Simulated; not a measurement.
C:
```xyz
8
Lattice="0.0000 3.7448 3.7448 3.7448 0.0000 3.7448 3.7448 3.7448 0.0000" Properties=species:S:1:pos:R:3 pbc="T T T"
C      3.2164     4.2732     3.2164
C      5.0888     6.1456     6.1456
C      3.2164     3.2164     4.2732
C      6.1456     5.0888     6.1456
C      4.2732     4.2732     4.2732
C      5.0888     5.0888     5.0888
C      4.2732     3.2164     3.2164
C      6.1456     6.1456     5.0888
```

Relaxed with PBEsol.

Problem. Give the optical modes at the zone centre with their infrared activity from DFPT, the unnamed program at the PBEsol level (PAW).

Solution. Transverse frequencies, without the LO–TO term; a row sums one degenerate level.

```csv
ω (cm⁻¹),degeneracy,IR ((D/Å)²/amu),activity,symmetry
289,3,0.00,IR-inactive,T2u
569,2,0.00,IR-inactive,Eg
691,3,0.00,IR-inactive,T1g
694,3,0.00,IR-inactive,T2g
760,2,0.00,IR-inactive,Eu
1097,3,2.04,IR,T1u
1449,1,0.00,IR-inactive,A2u
1490,3,0.00,IR-inactive,T2g
1818,1,0.00,IR-inactive,A1g
```

Problem. How high does the top mode go among those that the LO–TO term moves?

Solution. 1099 cm⁻¹ for q along x.

Space group Fd-3m. The start of the workflow was typed in or built on a structure type. Its sites differ from those of the usual phase in this space group: another stacking or structure type. The cell was relaxed with PBEsol under the symmetry of its start; phonons on a q-mesh show no instability.

Potentials: the earlier of the program's two PAW sets. The files were generated under PBE; for other functionals the program regenerates the frozen cores, and for LDA and PBEsol the local potential too.
